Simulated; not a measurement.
A structure of SnSe relaxed with PBEsol (plane waves to 420 eV, PAW, scalar-relativistic); single points at other levels follow on the same geometry (PAW; PBEsol+SOC at 420 eV on a 10×10×10 k-mesh; spin-orbit coupling only where +SOC is written). Space group Fm-3m (No. 225).

```xyz
2
Lattice="2.1034 1.2144 3.4348 -2.1034 1.2144 3.4348 0.0000 -2.4288 3.4348" Properties=species:S:1:pos:R:3 pbc="T T T"
Se     0.0000     0.0000     0.1032
Sn     0.0000     0.0000     5.2572
```

| level | gap (eV) | kind | conduction minimum |
|---|---|---|---|
| PBEsol | 0.17 | direct | – |
| PBEsol+SOC | ? | ? | – |

Complete the blanks.


- PBEsol+SOC, gap (eV): 0.29
- PBEsol+SOC, kind: direct

The shift from spin-orbit coupling is approximate. No spin polarisation in the result.

It was reached from a disturbed copy of a Fm-3m (No. 225) cell (rock salt type), against which it lies under 1 meV/atom.

The first start was generated by placing the elements on the sites of a structure type. A measured structure of SnSe has the same space group, Fm-3m (No. 225); the sites were not compared with it. Another known form has space group No. 62.
